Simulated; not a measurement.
BaTiO3 in space group Amm2 (No. 38; Ba on 2a, Ti on 2b, O on 4e, O on 2a) at seven volumes, DFT-r²SCAN with PAW potentials, shape and atoms relaxed at each. One row is withheld.

| V (Å³/atom) | P (GPa) |
|---|---|
| 11.852 | 15.47 |
| 12.242 | 8.79 |
| 12.633 | ? |
| 13.024 | 0.00 |
| 13.415 | -2.90 |
| 13.805 | -5.04 |
| 14.196 | -6.57 |

### Question
Fit the shown pressures and predict the withheld one.

### Answer
Third-order Birch–Murnaghan: P = (3/2)B₀(x^(7/2) − x^(5/2))[1 + (3/4)(B′ − 4)(x − 1)] with x = (V₀/V)^(2/3). Least squares on the six rows gives V₀ = 13.020 Å³/atom, B₀ = 111.4 GPa, B′ = 8.57. At V = 12.633, x = 1.0203 and P = 3.82 GPa. The run itself gave 3.81 GPa.

This is the orthorhombic ferroelectric phase, which lies between the tetragonal and rhombohedral ones on cooling. Thermal motion is left out. The polar distortion shrinks under compression, and at the smallest volume the relaxed cell is almost cubic and non-polar. The fitted B₀ and B′ therefore include the response of the distortion and aren't those of a fixed structure. Symmetry was held in the r²SCAN relaxation. At this level the phase is dynamically unstable at its zero-pressure volume (imaginary phonons). No spin polarisation was allowed. Spin–orbit coupling is left out wherever it is not named.

Potentials: the earlier of the program's two PAW sets.
